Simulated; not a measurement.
## What DFT gives for ZrV2

```
V Zr
1.0
     0.00000    3.60650    3.60650
     3.60650    0.00000    3.60650
     3.60650    3.60650    0.00000
V Zr
4 2
Cartesian
  4.5081 4.5081 4.5081
  4.5081 2.7049 2.7049
  2.7049 2.7049 4.5081
  2.7049 4.5081 2.7049
  0.0000 0.0000 0.0000
  1.8032 1.8032 1.8032
```

Single point with r2SCAN, no spin polarisation. Cutoff 500 eV, PAW datasets, 8×8×8 Γ-centred k mesh, fermi-dirac filling (width 0.1 eV).

- Electronic structure: It is a metal, with about 12 states/eV a cell as the mean within 0.25 eV of the Fermi level, mostly V d (59 %) and Zr d (22 %).
- Forces: The forces vanish by the symmetry of the sites.
- Stress: The pressure is 8.4 GPa (compression positive), so with the atoms held at these fractions the cell would first expand.
- Formation energy: 0.10 eV an atom against the elements' usual phases (free molecules for gases, crystals otherwise, with no correction for O₂ or N₂), so at this geometry it isn't bound against them. Relaxing would lower it.

Origin: a known structure type with other elements, at an estimated volume, so it need not be a known compound. Caveats: no spin polarisation, so a magnetic state may lie lower.

Timing: the run behind this (6 atoms in its input) took 48 s of wall time on one thread (processor not recorded). The program was a development build.
